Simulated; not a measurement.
Raman lines of transverse zone-centre modes from DFT-PBE with PAW potentials:

```
ω (cm⁻¹)  relative intensity
--------  ------------------
91                        17
343                      100
364                      7.6
394                       34
```

Task: Which of these materials gives this?
(A) MgTe, wurtzite
(B) ZnO, wurtzite
(C) SiC, zinc blende

Result: B, ZnO, wurtzite

Space group P6_3mc (wurtzite). The cell was relaxed with PBE under the symmetry of its start; phonons on a q-mesh show no instability.

Potentials: the later of the program's two PAW sets.
